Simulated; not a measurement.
AlH3:
```
AlH3
1.0
    2.17197     1.25399     3.92429
   -2.17197     1.25399     3.92429
    0.00000    -2.50798     3.92429
Al H
2 6
Direct
  0.50000   0.50000   0.50000
  0.00000   0.00000   0.00000
  0.40264   0.75000   0.09736
  0.59736   0.25000   0.90264
  0.09736   0.40264   0.75000
  0.90264   0.59736   0.25000
  0.75000   0.09736   0.40264
  0.25000   0.90264   0.59736
```

Relaxed with PBEsol.

Question: Give the optical modes at the zone centre with their infrared activity from DFPT, the unnamed program at the PBEsol level (PAW).

Answer: Transverse frequencies, without the LO–TO term; a row sums one degenerate level.

| ω (cm⁻¹) | degeneracy | IR ((D/Å)²/amu) | activity | symmetry |
|---|---|---|---|---|
| 288 | 2 | 11.00 | IR | Eu |
| 357 | 1 | 0.00 | IR-inactive | A1u |
| 525 | 1 | 68.27 | IR | A2u |
| 545 | 2 | 0.00 | IR-inactive | Eg |
| 591 | 2 | 40.46 | IR | Eu |
| 838 | 1 | 0.00 | IR-inactive | A1g |
| 846 | 1 | 0.00 | IR-inactive | A2g |
| 896 | 2 | 86.00 | IR | Eu |
| 989 | 1 | 0.00 | IR-inactive | A1u |
| 1039 | 2 | 0.00 | IR-inactive | Eg |
| 1521 | 2 | 0.00 | IR-inactive | Eg |
| 1673 | 1 | 85.76 | IR | A2u |
| 1714 | 2 | 128.64 | IR | Eu |
| 1937 | 1 | 0.00 | IR-inactive | A2g |

Question: How high does the top mode go among those that the LO–TO term moves?

Answer: 1858 cm⁻¹ for q along x, 1858 cm⁻¹ for q along y, 1855 cm⁻¹ for q along z.

Space group R-3c. The first step of the workflow began from a Materials Project structure, measured or hypothetical; the Crystallography Open Database files this formula in space group No. 167, but the cells were not matched. Whether it is the stable phase at ambient conditions was not checked. The cell was relaxed with PBEsol under the symmetry of its start; phonons on a q-mesh show no instability.

Potentials: the later of the program's two PAW sets.
